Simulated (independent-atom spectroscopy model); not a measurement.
# Electron backscattering and penetration of GdCo₄Si

Material: GdCo₄Si, density 8.444 g/cm³ (from a DFT-relaxed cell). Monte Carlo simulation with 6000 electron tracks, free-atom Dirac elastic cross sections and the Joy-Luo stopping power; no straggling, secondaries or channelling.

Input settings:

```yaml
task: "sem"
elements: ["Gd", "Co", "Si"]
counts: [1, 4, 1]
density: 8.444   # g/cm^3
beam_energy: [2, 3, 20]   # keV
tilt: 45   # deg
```

Beam tilt 45° from the normal.

| beam (keV) | backscatter coefficient | mean exit energy / beam energy | depth holding 99 % of tracks (nm) | median deposition depth (nm) | radius holding 90 % of exits (nm) |
| --- | --- | --- | --- | --- | --- |
| 2 | 0.43 | 0.71 | 30 | 7.5 | 17 |
| 3 | 0.43 | 0.73 | 54 | 14 | 30 |
| 20 | 0.46 | 0.76 | 1000 | 290 | 610 |

Run: 0.85 s of CPU time on 1 thread of Intel(R) Xeon(R) Processor @ 2.60GHz (shared host), peak memory 0.87 GiB.
